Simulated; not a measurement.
# Sr: energy against volume and a worked fit

```
CELL_PARAMETERS angstrom
-2.43500 2.43500 2.43500
2.43500 -2.43500 2.43500
2.43500 2.43500 -2.43500
ATOMIC_POSITIONS crystal
Sr 0.00000 0.00000 0.00000
```

This isn't the form of Sr at room conditions, which is fcc.

The cell was measured well above room temperature.

The cell was scaled at fixed shape and fractions and run with an electronic-structure code, all-electron LAPW, inner shells corrected to Dirac's equation; r2SCAN, k mesh 8 × 8 × 8 on the cell of 1 atom, fermi-dirac occupations of 0.05 eV, collinear spin, random start, no spin-orbit coupling. Energies are those that the program minimises, any entropy of the smearing included. For a metal such a mesh isn't converged to the digits shown. The moments vanished.

```csv
V (Å³/atom),energy over the lowest row (meV/atom)
54.2856,1.295
55.4406,0.000
56.5956,0.342
57.7507,2.151
58.9057,?
60.0607,9.711
61.2157,15.262
```

Problem. Fit the third-order Birch-Murnaghan form, give V0, B0 and B′, and predict the energy left open.

Solution. With y = (V0/V)^(2/3), E = E0 + (9 V0 B0/16) [(y - 1)³ B′ + (y - 1)² (6 - 4y)]. Least squares through the rows shown give V0 = 55.7693 Å³/atom, E0 = -0.057 meV, B0 = 10.54 GPa (1 eV/Å³ = 160.218 GPa) and B′ = 3.24, with a largest miss of 0.007 meV. At V = 58.9057 the form with these constants gives 5.311 meV; the run gave 5.321 meV an atom.

The r2SCAN equation of state behind this took 62 s of wall time on one thread of Intel Xeon Platinum 8488C (Sapphire Rapids). The host was shared, and the program was a development build.
